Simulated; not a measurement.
InN (rock salt, space group No. 225) at seven volumes, DFT-HSE06 with PAW potentials, scaled uniformly. One row is withheld.

```json
[
 {"V (Å³/atom)": "11.352", "P (GPa)": "22.50", "gap on the k-mesh (eV)": "1.87"},
 {"V (Å³/atom)": "11.726", "P (GPa)": "?", "gap on the k-mesh (eV)": "?"},
 {"V (Å³/atom)": "12.100", "P (GPa)": "6.25", "gap on the k-mesh (eV)": "1.31"},
 {"V (Å³/atom)": "12.474", "P (GPa)": "-0.02", "gap on the k-mesh (eV)": "1.05"},
 {"V (Å³/atom)": "12.849", "P (GPa)": "-5.32", "gap on the k-mesh (eV)": "0.81"},
 {"V (Å³/atom)": "13.223", "P (GPa)": "-9.78", "gap on the k-mesh (eV)": "0.57"},
 {"V (Å³/atom)": "13.597", "P (GPa)": "-13.54", "gap on the k-mesh (eV)": "0.34"}
]
```

**Question.** Fit the shown pressures and predict the withheld one.

**Answer.** P = (3/2)B₀(x^(7/2) − x^(5/2))[1 + (3/4)(B′ − 4)(x − 1)] with x = (V₀/V)^(2/3). Least squares on the six rows gives V₀ = 12.473 Å³/atom, B₀ = 192 GPa, B′ = 4.66. At V = 11.726, x = 1.0420 and P = 13.70 GPa. The run itself gave 13.69 GPa.

**Question.** Do the same for the gap.

**Answer.** A parabola in y = ln(V/V₀) gives E_g = 1.05 + (-8.4)y + (2)y² eV; at y = -0.0618 that is 1.58 eV. The run gave 1.59 eV.

Space group Fm-3m (rock salt). This is a known high-pressure phase of the composition, computed here at zero temperature, from compression to stretching (negative pressures). The HSE06 relaxation kept the symmetry of its start; its stability against distortions is not shown here. Scalar-relativistic: spin–orbit coupling is off unless named, which matters more the heavier the elements.

Potentials: the later of the program's two PAW sets.
